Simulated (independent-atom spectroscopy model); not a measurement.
X-ray reflectivity of Bi₂Se₃ / GaP / MgO

Calculated: specular X-ray reflectivity by Parratt recursion with Névot-Croce roughness and Henke factors; no beam divergence or background; θ is the grazing angle of incidence, not 2θ. Photon energy 8047.8 eV; layers from the top.

```tsv
layer	density (g/cm³)	thickness (nm)	roughness of its top (nm)
Bi₂Se₃	6.63	38	0.98
GaP	3.78	2.26	0.31
MgO	3.58	substrate	0.75
```

```tsv
θ (°)	log₁₀ R
0.07	-0.02
0.09	-0.02
0.11	-0.03
0.13	-0.03
0.15	-0.04
0.17	-0.05
0.19	-0.05
0.21	-0.06
0.23	-0.07
0.25	-0.09
0.27	-0.11
0.29	-0.14
0.31	-0.19
0.33	-0.34
0.35	-0.70
0.37	-0.81
0.39	-1.07
0.41	-1.42
0.43	-1.31
0.45	-1.39
0.47	-1.76
0.49	-2.00
0.51	-1.79
0.53	-1.78
0.55	-2.06
0.57	-2.50
0.59	-2.38
0.61	-2.17
0.63	-2.23
0.65	-2.57
0.67	-3.05
0.69	-2.79
0.71	-2.55
0.73	-2.59
0.75	-2.92
0.77	-3.53
0.79	-3.27
0.81	-2.93
0.83	-2.90
0.85	-3.16
```

The reflectivity stays below one half from 0.33° on. Away from its ends the grid shows 5 minima deeper than 0.02 in log₁₀ R, and log₁₀ R is -3.2 at 0.85°.
